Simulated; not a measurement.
WN₃:
```xyz
4
Lattice="3.9814 0.0000 0.0000 0.0000 3.9814 0.0000 0.0000 0.0000 3.9814" Properties=species:S:1:pos:R:3 pbc="T T T"
W      0.0000     0.0000     0.0000
N      0.0000     1.9907     0.0000
N      1.9907     0.0000     0.0000
N      0.0000     0.0000     1.9907
```
The run is spin-polarised; directions of the spins, atom by atom: ↓ ↑ ↑ ↑.

Relaxed with r²SCAN. Special points in fractions of this cell's reciprocal vectors: Γ (0.000, 0.000, 0.000); X (0.000, 0.500, 0.000); M (0.500, 0.500, 0.000); R (0.500, 0.500, 0.500).

Task: List the band energies nearest the Fermi level at these points for r²SCAN in a plane-wave PAW code.

Result: In eV from the Fermi level; about four levels below and three above (degenerate sets whole), none deeper than 8.9 eV; points with the same levels are listed once.

```
k                                  below                above
---  -----------------------------------  -------------------
Γ ↑  -1.78 -1.78 -1.78 -0.80 -0.80 -0.80       1.33 1.33 1.33
X ↑        -2.90 -2.90 -2.11 -1.01 -1.01       1.39 4.35 4.35
M ↑              -2.50 -2.50 -1.79 -0.55       4.38 4.38 5.64
R ↑  -5.56 -5.56 -5.56 -0.54 -0.54 -0.54       5.67 5.67 5.67
Γ ↓                    -1.86 -1.86 -1.86       0.36 0.36 0.36
X ↓        -2.33 -2.33 -1.37 -1.37 -0.35  0.41 0.98 1.50 1.50
M ↓              -4.29 -2.25 -2.25 -0.89       0.40 0.40 3.15
R ↓        -5.80 -5.80 -4.16 -4.16 -4.16       3.17 3.17 3.17
```

Space group Pm-3m (ReO3 type). The start of the workflow was typed in or built on a structure type; neither database checked (COD, Materials Project) lists it. Whether it is the stable phase at ambient conditions was not checked. The r²SCAN relaxation kept the cubic symmetry of its start; its stability against distortions is not shown here. Magnetic state: ferrimagnetic, chosen from 5 collinear starts compared on coarse meshes (ties went to the first, and starts can fall back to one state), not a proven ground state. Its formation energy is positive at this level, so the cell may be metastable or incomplete. Other orbital occupations within this spin state were not tried. No Hubbard U is applied. Scalar-relativistic: spin–orbit coupling is off unless named, which matters more the heavier the elements.

Potentials: the earlier of the program's two PAW sets. The files were generated under PBE; for other functionals the program regenerates the frozen cores, and for LDA and PBEsol the local potential too.
